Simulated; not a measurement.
A starting guess for TaTe:

```
CELL_PARAMETERS angstrom
      1.76583    -5.36935     0.00000
      1.76583     5.36935     0.00000
      0.00000     0.00000     4.43186
ATOMIC_POSITIONS crystal
  Te 0.63900 0.36100 0.25000
  Ta 0.91800 0.08200 0.25000
  Te 0.36100 0.63900 0.75000
  Ta 0.08200 0.91800 0.75000
```

**Question.** What pressure and largest force component does PBEsol (plane waves, PAW) find here?

**Answer.** -0.2 GPa and 0.26 eV/Å.

**Question.** Cell and atoms are relaxed under the start's symmetry. What changes?

**Answer.** The volume grows by 0.2 % and the energy changes by -67 meV/atom; space group Cmcm. Structure at the end of this first relaxation, on a coarse k-mesh:
```
CELL_PARAMETERS angstrom
      1.77729    -5.02237     0.00000
      1.77729     5.02237     0.00000
      0.00000     0.00000     4.71477
ATOMIC_POSITIONS crystal
  Te 0.63716 0.36284 0.25000
  Ta 0.92184 0.07816 0.25000
  Te 0.36284 0.63716 0.75000
  Ta 0.07816 0.92184 0.75000
```

The start of the workflow was typed in or built on a structure type; neither database checked (COD, Materials Project) lists it. Its standing as an ambient phase is unchecked. The PBEsol relaxation kept the symmetry of its start; its stability against distortions is not shown here. No spin polarisation was allowed. Scalar-relativistic: spin–orbit coupling is off unless named, which matters more the heavier the elements.

Potentials: the earlier of the program's two PAW sets. The files were generated under PBE; for other functionals the program regenerates the frozen cores, and for LDA and PBEsol the local potential too.
